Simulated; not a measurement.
Hf₂Si:
```cif
data_Hf8Si4
_chemical_formula_sum 'Hf8 Si4'
_space_group_name_H-M_alt 'I4/mcm'
_space_group_IT_number 140
_space_group_name_Hall '-I 4 2c'
_cell_length_a 6.58296
_cell_length_b 6.58296
_cell_length_c 5.19366
_cell_angle_alpha 90.000
_cell_angle_beta 90.000
_cell_angle_gamma 90.000
loop_
_atom_site_label
_atom_site_type_symbol
_atom_site_symmetry_multiplicity
_atom_site_Wyckoff_symbol
_atom_site_fract_x
_atom_site_fract_y
_atom_site_fract_z
_atom_site_occupancy
Hf1 Hf 8 h 0.34311 0.15689 0.00000 1
Si1 Si 4 a 0.00000 0.00000 0.25000 1
```
(The calculation used a cell of 6 atoms; values per cell refer to that cell.)

Relaxed with PBE.

### Question
Which orbitals make up the states near the Fermi level in PBE (plane waves, PAW)?

### Answer
Within 0.5 eV of the Fermi level: Hf 5d 83 %, Si 3p 7 %. Projections are on Löwdin-orthogonalised atomic valence shells; empty p or d shells of many metals are not among them.

### Question
Tabulate the density of states.

### Answer
States/eV per cell of 6 atoms, in 0.25 eV bins, energy from the Fermi level.

```csv
E (eV),total,Hf 5d,Si 3p,Hf 6s
-7.85,0.69,0.16,0.16,0.05
-7.60,0.66,0.16,0.16,0.04
-7.35,0.63,0.16,0.15,0.04
-7.10,0.61,0.16,0.15,0.03
-6.85,0.59,0.17,0.14,0.03
-6.60,0.58,0.17,0.13,0.02
-6.35,0.61,0.19,0.13,0.02
-6.10,0.70,0.24,0.13,0.04
-5.85,0.99,0.28,0.23,0.14
-5.60,0.92,0.19,0.29,0.24
-5.35,0.98,0.16,0.37,0.33
-5.10,1.50,0.27,0.60,0.48
-4.85,1.78,0.40,0.73,0.49
-4.60,2.25,0.59,0.95,0.50
-4.35,2.41,0.74,1.01,0.47
-4.10,2.24,0.74,0.95,0.37
-3.85,2.28,0.79,0.94,0.37
-3.60,2.16,0.80,0.91,0.29
-3.35,2.34,0.94,0.95,0.28
-3.10,2.83,1.13,1.19,0.33
-2.85,1.96,0.79,0.83,0.23
-2.60,2.60,1.13,1.01,0.31
-2.35,3.87,1.74,1.45,0.47
-2.10,4.58,2.40,1.66,0.33
-1.85,4.52,2.22,1.72,0.34
-1.60,4.28,2.49,1.24,0.34
-1.35,5.78,4.08,1.09,0.37
-1.10,7.13,5.42,1.00,0.40
-0.85,8.69,6.88,0.95,0.40
-0.60,8.15,6.86,0.51,0.32
-0.35,4.65,3.82,0.35,0.21
-0.10,2.41,2.02,0.16,0.07
0.15,2.10,1.75,0.17,0.06
0.40,2.18,1.83,0.13,0.09
0.65,3.00,2.51,0.16,0.14
0.90,3.28,2.73,0.15,0.16
1.15,3.55,3.03,0.11,0.12
1.40,3.77,3.28,0.13,0.10
1.65,4.92,4.30,0.19,0.10
1.90,4.85,4.19,0.23,0.08
2.15,2.92,2.50,0.16,0.07
2.40,3.77,3.21,0.22,0.12
2.65,3.74,3.20,0.19,0.14
2.90,3.22,2.72,0.17,0.12
3.15,3.75,3.04,0.22,0.19
3.40,4.24,3.39,0.24,0.21
3.65,5.40,4.38,0.29,0.24
3.90,5.13,4.20,0.26,0.21
4.15,6.84,5.34,0.39,0.28
4.40,6.29,4.61,0.34,0.39
4.65,5.39,3.52,0.34,0.50
```

The first step of the workflow began from a Materials Project structure, measured or hypothetical; the Crystallography Open Database copy checked does not list it. Whether it is the stable phase at ambient conditions was not checked. Symmetry was held in the PBE relaxation; whether a distortion lowers the energy is not shown. No spin polarisation was allowed. Scalar-relativistic: spin–orbit coupling is off unless named, which matters more the heavier the elements.

Potentials: the earlier of the program's two PAW sets.
